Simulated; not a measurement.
Values for one crystal, relaxed and computed with PBEsol in a plane-wave PAW code; other levels are named.

Volume per atom: 13.72 Å³
Electronic character: metallic (no gap)
Formation energy from the elements (no fitted shifts): 0.078 eV/atom
Density of states at the Fermi level: 1.1 states/eV per atom (mean over ±0.08 eV)

Problem. Which of these materials gives this?
A. NiBi3, Cu3Au type
B. NiAu, P4/nmm (Au on 2c, Ni on 2c)
C. GaNi, CsCl type
D. AlNi3, Cu3Au type

Solution. B, NiAu, P4/nmm (Au on 2c, Ni on 2c)

The start of the workflow was typed in or built on a structure type; neither database checked (COD, Materials Project) lists it. Its standing as an ambient phase is unchecked. The cell keeps a stress of up to 0.3 GPa. Symmetry was held in the PBEsol relaxation; its stability against distortions is not shown here. Spin order of the final state: ferromagnetic, the only order run, not a proven ground state. The references are the lowest solids computed at this level, not always the standard phases. Spin–orbit coupling is left out wherever it is not named.

Potentials: the earlier of the program's two PAW sets. The files were generated under PBE; for other functionals the program regenerates the frozen cores, and for LDA and PBEsol the local potential too.
